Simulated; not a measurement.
Th3Si2 (U3Si2-type structure)

Computed with an electronic-structure code (plane waves, PAW, 420 eV cutoff): PBE, scalar-relativistic, no spin polarisation, Γ-centred 4×4×6 mesh, 0.05 eV Gaussian smearing; PAW files: the program's generated set soft_2.

```xyz
10
Lattice="7.8510 0.0000 0.0000 0.0000 7.8510 0.0000 0.0000 0.0000 4.1507" Properties=species:S:1:pos:R:3 pbc="T T T"
Th    0.0000    0.0000    0.0000
Th    3.9255    3.9255    0.0000
Th    1.4204    5.3459    2.0754
Th    5.3459    6.4306    2.0754
Th    2.5051    1.4204    2.0754
Th    6.4306    2.5051    2.0754
Si    3.0389    6.9644    0.0000
Si    6.9644    4.8121    0.0000
Si    0.8866    3.0389    0.0000
Si    4.8121    0.8866    0.0000
```

The database's entry of this formula in the relaxed cell's space group, P4/mbm, has axes of 7.835 × 7.835 × 4.154 Å and 25.50 Å³/atom (1956), the relaxed one 7.851 × 7.851 × 4.151 Å and 25.58.

The cell is relaxed to zero pressure at this level.

The cell has space group P4/mbm (read at 0.01 Å). In it the stress is 0.00, 0.00, 0.00, 0.00, 0.00, 0.00 GPa and the largest force component 0.003 eV/Å. Each change below starts from this cell, without further relaxation. Stress is in GPa, positive in compression, in the order xx, yy, zz, yz, xz, xy; energies are counted from the cell above and are free energies with the smearing's entropy, which match forces and stress in a metal.

Problem. One atom was moved along a Cartesian axis, and these forces appeared. Which atom, and about how far?
```
atom  Fx (eV/Å)      Fy      Fz
 Th1     -0.001   0.002   0.015
 Th2      0.002  -0.001   0.015
 Th3      0.000   0.000  -0.006
 Th4      0.003  -0.015   0.096
 Th5     -0.015   0.003   0.096
 Th6      0.014   0.014   0.150
 Si7      0.005   0.005   0.040
 Si8      0.003  -0.003   0.016
 Si9     -0.003   0.003   0.016
Si10     -0.007  -0.007  -0.436
```

Solution. Atom 10 (Si) is moved by 0.08 Å along z; the energy changes by 17.4 meV per cell.

Problem. What happens when atom 1 (Th) is moved by 0.05 Å along z?

Solution. The energy changes by 5.0 meV per cell, and the force on it along the shift is -0.201 eV/Å (−F/u = 4.02 eV/Å²). Stress: -0.01, -0.01, 0.01, 0.00, 0.00, 0.00.
```tsv
atom	Fx (eV/Å)	Fy	Fz
Th1	0.000	0.000	-0.201
Th2	0.000	0.000	-0.024
Th3	0.000	-0.002	0.047
Th4	-0.002	0.000	0.047
Th5	0.002	0.000	0.047
Th6	0.000	0.002	0.047
Si7	0.004	0.002	0.009
Si8	0.002	-0.004	0.009
Si9	-0.002	0.004	0.009
Si10	-0.004	-0.002	0.009
```
In a harmonic crystal the energy would rise by −½F·u = ½ × 4.02 × 0.05² eV = 5.0 meV, which matches.

Problem. What stress follows from an engineering strain of -1 % in yz, atoms carried along?

Solution. 0.01, 0.01, 0.02, 0.70, 0.00, 0.00 GPa; the energy changes by 5.6 meV per cell.
| atom | Fx (eV/Å) | Fy | Fz |
| --- | --- | --- | --- |
| Th1 | 0.000 | 0.000 | 0.000 |
| Th2 | 0.000 | 0.000 | 0.000 |
| Th3 | 0.000 | 0.001 | 0.011 |
| Th4 | 0.000 | -0.001 | -0.011 |
| Th5 | 0.000 | 0.001 | 0.011 |
| Th6 | 0.000 | -0.001 | -0.011 |
| Si7 | 0.004 | 0.002 | 0.003 |
| Si8 | 0.004 | -0.002 | -0.003 |
| Si9 | -0.004 | 0.002 | 0.003 |
| Si10 | -0.004 | -0.002 | -0.003 |
The change of the stress over the strain gives a clamped-atom stiffness of about 70 GPa for this component.
In a harmonic crystal the energy would rise by V(½Cε² − σ₀ε), with σ₀ the stress of the unstrained cell, = 5.6 meV, which matches.

Problem. A single strain component, atoms carried along, gave the stress 0.03, 0.03, 0.06, 1.40, 0.00, 0.00. Which component, and about how large?

Solution. An engineering strain of -2 % in yz; the energy changes by 22.4 meV per cell.

Problem. All atoms and the cell are disturbed at random:
```
CELL_PARAMETERS angstrom
7.85311 -0.04023 -0.01678
-0.04023 7.97037 0.05955
-0.00887 0.03148 4.08179
ATOMIC_POSITIONS crystal
Th 0.00651 0.99357 0.99578
Th 0.49776 0.49414 0.03152
Th 0.18091 0.66538 0.50474
Th 0.68805 0.83334 0.47564
Th 0.31624 0.18186 0.52298
Th 0.81638 0.30681 0.45738
Si 0.37641 0.87996 0.97833
Si 0.88250 0.62003 0.03309
Si 0.11490 0.39492 0.99283
Si 0.62035 0.12999 0.00771
```
Give the energy change, the stress and the forces.

Solution. 791.3 meV per cell; stress 1.08, 0.50, 2.58, -0.58, 0.65, 0.97 GPa.
| atom | Fx (eV/Å) | Fy | Fz |
| --- | --- | --- | --- |
| Th1 | -0.212 | 0.288 | -0.098 |
| Th2 | 0.276 | 0.508 | -0.622 |
| Th3 | -0.092 | 0.828 | -0.216 |
| Th4 | -0.738 | -0.492 | 0.943 |
| Th5 | 0.176 | -0.230 | -0.800 |
| Th6 | 0.706 | 0.968 | 1.756 |
| Si7 | 0.699 | 0.197 | 0.541 |
| Si8 | 0.244 | -0.337 | -0.963 |
| Si9 | -0.210 | -0.674 | 0.363 |
| Si10 | -0.849 | -1.057 | -0.905 |

No spin–orbit coupling, a notable omission for heavy elements.

Cost: 6 timed runs behind this (PBE single point; inputs of 10 atoms) took 8.8 to 52 s of wall time each (median 16 s), on 4 threads (processor not recorded). The program was a development build.
